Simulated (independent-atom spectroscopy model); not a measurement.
Simulated ion backscattering from a thin film (Rutherford cross sections with L'Ecuyer screening, mean atomic weights, no energy loss or resonances); ideal resolution, and atoms about as light as the ion give no peak. Conditions: 2 MeV ⁷Li ions, scattering angle 165°.

Task: Which composition gives this spectrum?

```tsv
energy (keV)	relative intensity
1247	33.6
1409	100.0
```

In this model the signal per atom, relative to the largest, is 0.671 for the peak at 1247, 1.00 for the peak at 1409.

A. Ni₃Se₂
B. Ni₃Se₄
C. Ni₆Se₅
D. NiSe₂

Result: D. Assignments: 1247 Ni, 1409 Se. Intensity over signal per atom gives Ni 33.6/0.671 ≈ 50, Se 100.0/1.00 ≈ 100, in the ratio 1 : 2.
